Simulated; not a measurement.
Problem. AlB₂ in space group P6/mmm (No. 191; Al on 1a, B on 2d) is relaxed with the unnamed program at the PBE level (PAW). What lattice parameters of the conventional cell result?

Solution. a = 3.009 Å, c = 3.280 Å.

Problem. Is it a metal or does it have a gap at this level?

Solution. No gap at this level.

The cell was relaxed with PBE under the symmetry of its start.

Potentials: the earlier of the program's two PAW sets.
